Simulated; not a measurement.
Data:

LiTaO3:
```xyz
10
Lattice="2.5697 1.4836 4.5942 -2.5697 1.4836 4.5942 0.0000 -2.9673 4.5942" Properties=species:S:1:pos:R:3 pbc="T T T"
Li     0.0000     0.0000     9.8855
Li     0.0000     0.0000     2.9943
Ta     0.0000     0.0000    13.7805
Ta     0.0000     0.0000     6.8893
O     -0.6292     1.4390     8.2318
O      1.5608    -0.1746     8.2318
O     -0.9316    -1.2644     8.2318
O     -1.6381     0.2192     5.9347
O      0.6292    -1.5283     5.9347
O      1.0089     1.3091     5.9347
```

This is the HSE06-relaxed structure. Cartesian axes are those of the cell as given.

**Question.** All from plane-wave PAW HSE06, unless another level is named. Predict the band gap.

**Answer.** 5.40 eV (smallest direct gap 5.43 eV).

**Question.** Predict the gap with spin–orbit coupling.

**Answer.** 5.29 eV (at the special points and the edges found without it).

**Question.** Next, the valence-band maximum?

**Answer.** off the standard path, at k = (0.146, 0.146, 0.177).

**Question.** Give the conduction-band minimum.

**Answer.** at Γ.

Space group R3c. The HSE06 relaxation kept the symmetry of its start. No spin polarisation was allowed. The hybrid was solved on a coarse mesh, the path and, where they were found, the r²SCAN edge points; its band edges are the extreme levels among these. Scalar-relativistic: spin–orbit coupling is off unless named, which matters more the heavier the elements.

Potentials: the later of the program's two PAW sets.
